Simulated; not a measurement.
The elements of this relaxed trial crystal are hidden behind letters.

```
lattice vectors (Å)
   0.0000    2.5846    2.5846
   2.5846    0.0000    2.5846
   2.5846    2.5846    0.0000
fractional positions
X 0.2500 0.2500 0.2500
X 0.7500 0.7500 0.7500
Z 0.0000 0.0000 0.0000
```

Method: DFT PBE, scalar-relativistic, plane waves, PAW. Plane waves to 420 eV, an 18×18×18 mesh through Γ for the 3-atom cell and 0.10 eV Gaussian smearing; no spin polarisation.

| Item | Value |
| --- | --- |
| Space group | Fm-3m (No. 225) |
| Conventional cell | a = 5.169 Å |
| Volume per atom | 11.51 Å³ |
| Density | 6.88 g/cm³ |
| Formation energy | +0.14 eV/atom |
| Gap on the 18×18×18 mesh of the 3-atom cell | 0 eV (a metal) |

Energies are uncorrected and count from the elements' standard states at the same level.

Problem. X is a d-block element of period 4 and Z is a p-block element of period 2. Which elements are they?

Solution. X = Cu, Z = O, so the formula is Cu2O, here in the anti-fluorite type. Density times volume gives a mean mass of 6.88 × 11.51/1.6605 = 47.7 u per atom, and this set has 47.7 u. Cu is surrounded by 4 O at 2.24 Å and 6 Cu at 2.58 Å; O is surrounded by 8 Cu at 2.24 Å. 

No Hubbard U is applied to the 3d shell of Cu. Symmetry constrained the relaxation, so the result can be a saddle point.

Wall-clock times with 3 atoms in the input, where recorded: PBE single point, 9.4 s; PBE cell relaxation (2 runs), 64 s to 3.6 min each. They ran on one thread of Arm Neoverse N1. The times give a sense of scale, and aren't a controlled comparison. The hosts were shared, so the times are rough. The program was a development build.
